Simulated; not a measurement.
Problem. Free-standing sheets of Bi, polar puckered (GeS)-type layer and WP4Si2, MA2Z4 (prismatic core, outer Z over the empty site)-type layer are relaxed with PBE in a plane-wave PAW code. Aligned at the vacuum level, what band offsets and what type of junction result?

Solution. Bi: VBM -3.69, CBM -3.62 eV; WP4Si2: VBM -5.06, CBM -4.54 eV. Valence offset 1.37 eV (Bi higher), conduction offset 0.92 eV (WP4Si2 lower): type III (broken gap).

Natural alignment of Kohn–Sham levels: no interface dipole, strain or quasiparticle shift.

All cells were relaxed under the symmetry of their starts (and spin orders); stability against distortions was not tested throughout. Rows with no word on spin ran without spin polarisation. Spin–orbit coupling is left out wherever it is not named. Constructed layers (a layer type filled with these elements): Bi, polar puckered (GeS)-type layer; WP4Si2, MA2Z4 (prismatic core, outer Z over the empty site)-type layer.

Potentials: the later of the program's two PAW sets.
